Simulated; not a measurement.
An input:

Input:
```yaml
crystal:
  lattice:
    - [0.0, 2.8727774135, 2.8727774135]
    - [2.8727774135, 0.0, 2.8727774135]
    - [2.8727774135, 2.8727774135, 0.0]
  atoms:
    - { symbol: Ga, position: [0.0, 0.0, 0.0] }
    - { symbol: As, position: [0.25, 0.25, 0.25] }
kpoints:
  mp_grid: { grid: [8, 8, 8] }
basis: { xc_grid: 2 }
hamiltonian:
  xc: pbe
  pseudopotentials: { paw: { folder: ./paw }, kind: paw }
scf:
  occupations: { method: gaussian, width: 0.01 }
relax:
  f_tol: 0.01
  max_steps: 60
  cell: { stress_tol: 0.008 }
output: { eigenvalues: true }
```

Problem. How many symmetry operations and irreducible k-points will the run report?

Solution. 24 operations, 29 of 512 k-points.

Problem. With a cutoff of 420 eV, how many plane waves at Γ?

Solution. 941.

It took around 12 core-seconds (rough) on shared server cores.

Space group F-43m (zinc blende). The PBE relaxation kept the symmetry of its start.

Potentials: the earlier of the program's two PAW sets.

The program is a plane-wave DFT code.
